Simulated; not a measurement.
Ti$_{2}$NTe$_{2}$:
```yaml
crystal:
  lattice:
    - [3.31321, 0.00000, 0.00000]
    - [-1.65660, 2.86932, 0.00000]
    - [0.00000, 0.00000, 39.00000]
  atoms:
    - { symbol: Te, position: [0.33333, 0.66667, 0.42049] }
    - { symbol: Ti, position: [0.66667, 0.33333, 0.47382] }
    - { symbol: N, position: [0.00000, 0.00000, 0.50000] }
    - { symbol: Ti, position: [0.33333, 0.66667, 0.52618] }
    - { symbol: Te, position: [0.66667, 0.33333, 0.57951] }
```
Free-standing layer in the xy plane with vacuum along z and no interaction between images.

Relaxed with PBE. Special points in fractions of this cell's reciprocal vectors: Γ (0.000, 0.000, 0.000); M (0.500, 0.000, 0.000); K (0.333, 0.333, 0.000).

Task: List the band energies nearest the Fermi level at these points for plane-wave PAW PBE with spin–orbit coupling.

Result: In eV from the Fermi level; about four levels below and three above (degenerate sets whole), none deeper than 8.9 eV; points with the same levels are listed once.

```
k                    below                          above
-  -----------------------  -----------------------------
Γ  -0.27 -0.27 -0.27 -0.27            0.50 0.50 0.67 0.67
M  -0.42 -0.42 -0.25 -0.25            1.41 1.41 1.53 1.53
K  -2.39 -2.39 -2.38 -2.38  0.20 0.20 0.53 0.53 0.54 0.54
```

Space group P-3m1 (M2XT2 MXene (fcc sites)-type). The layer was typed in or built on a layer type; whether it exists free-standing was not checked. Symmetry was held in the PBE relaxation; whether a distortion lowers the energy is not shown. The workflow began spin-polarised and lost its moments.

Potentials: the later of the program's two PAW sets.
